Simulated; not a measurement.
Polymorphs of BaF2, each relaxed with DFT-r²SCAN with PAW potentials:

A: P6_3/mmc
a = 4.403 Å, b = 4.403 Å, c = 6.008 Å, α = 90.00°, β = 90.00°, γ = 120.00°

| atom | site | symmetry | x | y | z |
|---|---|---|---|---|---|
| Ba | 2c | -6m2 | 0.3333 | 0.6667 | 0.2500 |
| F | 2a | -3m. | 0.0000 | 0.0000 | 0.0000 |
| F | 2d | -6m2 | 0.6667 | 0.3333 | 0.2500 |

B: fluorite (Fm-3m)
a = b = c = 6.195 Å, α = β = γ = 90.00°

```json
[
 {"atom": "Ba", "site": "4a", "symmetry": "m-3m", "x": "0.0000", "y": "0.0000", "z": "0.0000"},
 {"atom": "F", "site": "8c", "symmetry": "-43m", "x": "0.2500", "y": "0.2500", "z": "0.2500"}
]
```

Task: Rank these by energy per atom at 0 K (lowest first), as r²SCAN gives it.

Result: B (+0 meV/atom), A (+95 meV/atom)

Task: Give each one's gap.

Result: A 6.65 eV; B 7.41 eV.

Not the usual ambient phase: A. All cells were relaxed under the symmetry of their starts (and spin orders); stability against distortions was not tested throughout. Scalar-relativistic: spin–orbit coupling is off unless named, which matters more the heavier the elements.

Energies hold the estimated change up to a 700 eV cutoff; steps of a few meV lie near the error of the meshes.

Potentials: the later of the program's two PAW sets.
